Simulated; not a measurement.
Consider the following.

Te2Mo:
```xyz
6
Lattice="6.6849 0.0000 0.0000 0.0000 6.6849 0.0000 0.0000 0.0000 3.6020" Properties=species:S:1:pos:R:3 pbc="T T T"
Mo     0.0000     0.0000     0.0000
Mo     3.3425     3.3425     1.8010
Te     1.9053     1.9053     0.0000
Te     5.2478     1.4372     1.8010
Te     1.4372     5.2478     1.8010
Te     4.7796     4.7796     0.0000
```

This is the PBE-relaxed structure.

### Question
All from PBE (plane waves, PAW), unless another level is named. Give the electronic character.

### Answer
metallic (no gap).

### Question
Next, the formation energy from the elements (no fitted shifts)?

### Answer
0.10 eV/atom.

### Question
Predict the density of states at the Fermi level.

### Answer
0.86 states/eV per atom (mean over ±0.08 eV).

Space group P4_2/mnm. The cell is a constructed one: a structure type filled with these elements; neither database checked (COD, Materials Project) lists it. It is not the phase usual at ambient conditions (space group No. 194). The cell was relaxed with PBE under the symmetry of its start; its stability against distortions is not shown here. The run is not spin-polarised. The references are the lowest solids computed at this level, not always the standard phases. Scalar-relativistic: spin–orbit coupling is off unless named, which matters more the heavier the elements.

Potentials: the later of the program's two PAW sets.
